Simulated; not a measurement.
CuCl, first-principles data

CuCl:
```cif
data_ClCu
_chemical_formula_sum 'Cu1 Cl1'
_space_group_name_H-M_alt 'P 1'
_space_group_IT_number 1
_cell_length_a 3.20086
_cell_length_b 3.20086
_cell_length_c 3.20086
_cell_angle_alpha 90.000
_cell_angle_beta 90.000
_cell_angle_gamma 90.000
loop_
_space_group_symop_operation_xyz
  'x, y, z'
loop_
_atom_site_label
_atom_site_type_symbol
_atom_site_fract_x
_atom_site_fract_y
_atom_site_fract_z
_atom_site_occupancy
Cu1 Cu 0.00000 0.00000 0.00000 1
Cl1 Cl 0.50000 0.50000 0.50000 1
```

Space group Pm-3m (No. 221), CsCl type; conventional cell a = 3.2009 Å, b = 3.2009 Å, c = 3.2009 Å, α = 90.00°, β = 90.00°, γ = 90.00°.

Method: plane-wave PAW PBE. Structure relaxed to zero pressure with the same functional. Other levels are named where they apply.

**Cell and energy**

```
Property                                                      Result
-----------------------------------------------------  -------------
Volume per atom                                             16.40 Å³
Density                                                   5.01 g/cm³
Formation energy from the elements (no fitted shifts)  0.057 eV/atom
```

**Electronic structure**

```
Quantity                                                                                                    Value
------------------------------------  ---------------------------------------------------------------------------
Electronic character                  no gap, with almost no states at the Fermi level (zero-gap or semimetallic)
Density of states at the Fermi level                                 0.01 states/eV per atom (mean over ±0.08 eV)
```

**Magnetism**

```
Quantity                                          Result
--------------  ----------------------------------------
Magnetic order  non-magnetic (starting moments vanished)
```

**Mechanics**

```
Property                              Result
----------------------------------  --------
Bulk modulus (Birch–Murnaghan fit)  584 kbar
Pressure derivative B′                   5.0
```

The start of the workflow was typed in or built on a structure type; neither database checked (COD, Materials Project) lists it. It is not the phase usual at ambient conditions (space group No. 216). Symmetry was held in the PBE relaxation; its stability against distortions is not shown here. The workflow began spin-polarised and lost its moments. The compound may be a true metal, but semilocal functionals without U, or a wrong spin order, can also close a gap. The references are the lowest solids computed at this level, not always the standard phases (solids in place of the gases).

Potentials: the later of the program's two PAW sets.
